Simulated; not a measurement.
A distorted cell of SbO2 (space group C2/c):

```
SbO2
1.0
    5.97415    -2.41386     0.00000
    5.97415     2.41386     0.00000
   -1.41515     0.00000     5.14582
Sb O
4 8
Direct
  0.27517   0.72483   0.75000
  0.72122   0.27878   0.25000
  0.00035   0.50105   0.00036
  0.49895   0.99965   0.49964
  0.32607   0.48233   0.02469
  0.68791   0.49456   0.96133
  0.51767   0.67393   0.47531
  0.50544   0.31209   0.53867
  0.75052   0.86965   0.83504
  0.24372   0.12885   0.16647
  0.13035   0.24948   0.66496
  0.87115   0.75628   0.33353
```

The numbers are results of LDA (plane waves to 420 eV, PAW, scalar-relativistic), not measurements. k mesh 6×6×5 (Γ-centred), Fermi-Dirac smearing 0.05 eV. Compression counts positive. SbO2 was relaxed with its symmetry unable to fall. Spin-orbit coupling is left out, though Sb is heavy. This is one of several known forms of SbO2; the measured ambient cells at hand have space group No. 33.

**Question.** Predict the force on every atom, in eV/Å.

**Answer.** 
```json
[
 {"atom": "Sb1", "Fx": "0.000", "Fy": "-0.438", "Fz": "0.000"},
 {"atom": "Sb2", "Fx": "0.000", "Fy": "-0.435", "Fz": "0.000"},
 {"atom": "Sb3", "Fx": "-0.391", "Fy": "-0.086", "Fz": "-0.092"},
 {"atom": "Sb4", "Fx": "0.391", "Fy": "-0.086", "Fz": "0.092"},
 {"atom": "O5", "Fx": "0.102", "Fy": "0.300", "Fz": "0.230"},
 {"atom": "O6", "Fx": "0.128", "Fy": "0.290", "Fz": "0.246"},
 {"atom": "O7", "Fx": "-0.102", "Fy": "0.300", "Fz": "-0.230"},
 {"atom": "O8", "Fx": "-0.128", "Fy": "0.290", "Fz": "-0.246"},
 {"atom": "O9", "Fx": "0.152", "Fy": "-0.029", "Fz": "-0.024"},
 {"atom": "O10", "Fx": "0.147", "Fy": "-0.039", "Fz": "-0.026"},
 {"atom": "O11", "Fx": "-0.152", "Fy": "-0.029", "Fz": "0.024"},
 {"atom": "O12", "Fx": "-0.147", "Fy": "-0.039", "Fz": "0.026"}
]
```

(A displaced cell: forces are minus the slopes of the energy, force constants its curvatures, and phonons follow from these.)
